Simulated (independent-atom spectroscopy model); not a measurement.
Simulated ion backscattering from a thin film (Rutherford cross sections with L'Ecuyer screening, mean atomic weights, no energy loss or resonances); ideal resolution, and atoms about as light as the ion give no peak. Conditions: 2 MeV ⁴He ions, scattering angle 120°.

**Question.** Every element of the compound shows at least one peak. Which elements are present, and in what ratio?

```csv
energy (keV),relative intensity
1052,100.0
1179,43.4
1214,25.9
1277,30.6
```

In this model the signal per atom, relative to the largest, is 0.467 for the peak at 1052, 0.709 for the peak at 1179, 0.847 for the peak at 1214, 1.00 for the peak at 1277.

**Answer.** Na₂MgAlF₇. Assignments: 1052 F, 1179 Na, 1214 Mg, 1277 Al. Intensity over signal per atom gives F 100.0/0.467 ≈ 210, Na 43.4/0.709 ≈ 61, Mg 25.9/0.847 ≈ 31, Al 30.6/1.00 ≈ 31, in the ratio 7 : 2 : 1 : 1.
